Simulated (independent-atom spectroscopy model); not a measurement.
NaGa₄: X-ray fluorescence

Material: NaGa₄, density 5.024 g/cm³ (from a cell in the Crystallography Open Database). Calculated with the Sherman equation for a thick sample under monochromatic light: primary fluorescence only, ideal detector. Only a fixed set of main lines is modelled (Kα, Kβ; from Sc Lℓ, Lη, Lα, Lβ1-4,6,15, Lγ1-3; from Gd Mα and Mβ, which are rough), and Siegbahn partners within 80 eV are merged at their weighted mean. Lines under 1 keV or 0.3 % are left out.

Input settings:

```yaml
task: "xrf"
elements: ["Na", "Ga"]
counts: [1, 4]
density: 5.024   # g/cm^3
photon_energy: 59.54   # keV
incidence_angle: 60   # deg
take_off_angle: 40   # deg
```

Conditions: 59.54 keV photons, incidence 60°, take-off 40° from the surface.

```
energy (keV)  assignment  relative intensity  depth (μm)
       9.243    Ga Kα1,2               100.0          30
      10.263    Ga Kβ1,3                18.5          40
```

The depth is the 1/e sampling depth of each line in this geometry.

No peak is listed for Na: its lines are not excited, lie outside the range or fall under the cut.
